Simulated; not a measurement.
# Energy landscape of PbSe

33 relaxations of PbSe ended in 9 distinct structures. Level of theory: PBEsol (plane waves to 420 eV, PAW, scalar-relativistic).

```csv
#,space group,Pearson,type,E − E(lowest) (eV/atom),V (Å³/atom),"gap (eV, no SOC)",coordination,runs ending here
1,Fm-3m,cF8,rock salt type,0.000,28.39,0.17,"Se 6 (octahedral), Pb 6 (octahedral)",19
2,R3m,hR4,–,0.057,28.79,0.62,–,1
3,P3m1,hP2,–,0.11,29.65,0.00,–,3
4,Pm-3m,cP2,CsCl type,0.20,25.46,0.00,"Pb 8 (cubic), Se 8 (cubic)",2
5,F-43m,cF8,zinc blende type,0.266,39.03,0.47,"Se 4 (tetrahedral), Pb 4 (tetrahedral)",4
6,I4₁/amd,tI8,"AFLOW prototype AB_tI8_141_a_b ("40", as in NbP)",0.29,26.25,0.00,–,1
7,P4/mmm,tP2,–,0.35,28.10,0.00,–,1
8,P4₂/mmc,tP4,–,0.45,34.39,0.00,–,1
9,Pm-3m,cP6,AFLOW prototype AB_cP6_221_c_d (as in NbO),0.57,32.11,0.00,–,1
```

Coordination numbers (neighbours up to the widest gap in distance over summed covalent radii, below 1.35; n+m marks a second, longer set; metal–metal contacts left out). Fm-3m, cF8, rock salt type is the lowest among the structures calculated here.

Space group Fm-3m (No. 225); a = b = c = 6.1016 Å, α = β = γ = 90.00°

```csv
atom,site,symmetry,x,y,z
Se,4a,m-3m,0.0000,0.0000,0.0000
Pb,4b,m-3m,0.5000,0.5000,0.5000
```
(The calculation used a cell of 2 atoms; values per cell refer to that cell.)

Probably no minimum, since a slightly shaken restart fell lower: P4₂/mmc, tP4 (by 0.39 eV/atom, to R3m). 1 run with a doubtful electronic state, a coarser numerical grid, an end not at rest or a source that can't be used is left out. 1 generated cell of layers, chains or molecules, poorly bound without dispersion, is left out. Each run could gain symmetry but not lose that of its start, so entries can be saddle points. From databases, or of a type measured for this composition: Fm-3m, cF8, rock salt type; the others are generated cells (placed on structure types, drawn at random, substituted or restacked) that were not matched to a known phase here. Static energies at zero pressure. The runs use different k-meshes, so differences are rounded accordingly. No spin polarisation in the result. Without spin-orbit coupling the bands of the heavy element are not split, so the gap can be far off.
